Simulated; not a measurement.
Given:

BaO (rock salt, Fm-3m), a = 5.5312 Å, b = 5.5312 Å, c = 5.5312 Å, α = 90.00°, β = 90.00°, γ = 90.00°; the cell used has 2 atoms.

This is the HSE06-relaxed structure.

Problem. All from HSE06 (plane waves, PAW), unless another level is named. Predict the gap with spin–orbit coupling.

Solution. 3.26 eV (at the special points and the edges found without it).

Problem. Next, the band gap?

Solution. 3.30 eV (direct).

Problem. Next, the valence-band maximum?

Solution. at X.

The HSE06 relaxation kept the symmetry of its start. The hybrid was solved on a coarse mesh, the path and, where they were found, the r²SCAN edge points; its band edges are the extreme levels among these. Scalar-relativistic: spin–orbit coupling is off unless named, which matters more the heavier the elements.

Potentials: the later of the program's two PAW sets.
